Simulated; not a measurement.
The relaxed structure here is a generated cell of Ru: the first start was made by placing the elements on the sites of a structure type, and the end was not matched to a known phase here, so it may be hypothetical. Known forms of Ru include space group No. 194.

One stationary structure of Ru. Space group Pm-3m (No. 221), simple cubic type. All values below come from PBE (plane waves to 420 eV, PAW, scalar-relativistic).

```cif
data_Ru
_chemical_formula_sum 'Ru1'
_space_group_name_H-M_alt 'Pm-3m'
_space_group_IT_number 221
_space_group_name_Hall '-P 4 2 3'
_cell_length_a 2.51129
_cell_length_b 2.51129
_cell_length_c 2.51129
_cell_angle_alpha 90.000
_cell_angle_beta 90.000
_cell_angle_gamma 90.000
loop_
_atom_site_label
_atom_site_type_symbol
_atom_site_symmetry_multiplicity
_atom_site_Wyckoff_symbol
_atom_site_fract_x
_atom_site_fract_y
_atom_site_fract_z
_atom_site_occupancy
Ru1 Ru 1 a 0.00000 0.00000 0.00000 1
```

```yaml
volume_per_atom: 15.84 Å³
band_gap: zero (metallic)
Density of states at the Fermi level: about 1.6 states/eV/atom (0.05 eV Fermi–Dirac broadening, 18×18×18 k-mesh)
shortest_distances: Ru–Ru 2.51 Å
k-mesh: 18×18×18
```

Band energies at high-symmetry points (eV from the Fermi level; labels of this space group; no spin-orbit coupling), from −5 eV up to 1.3 eV:

| point | energies |
|---|---|
| Γ | – |
| X | -4.58 -4.44 -1.00 -1.00 -0.25 |
| M | -3.60 -0.49 -0.49 |
| R | -4.71 -4.71 -4.71 |

The run was made without spin polarisation, so magnetic order was not tested.

The run could not lose the symmetry of its start, so the end can be a saddle point.
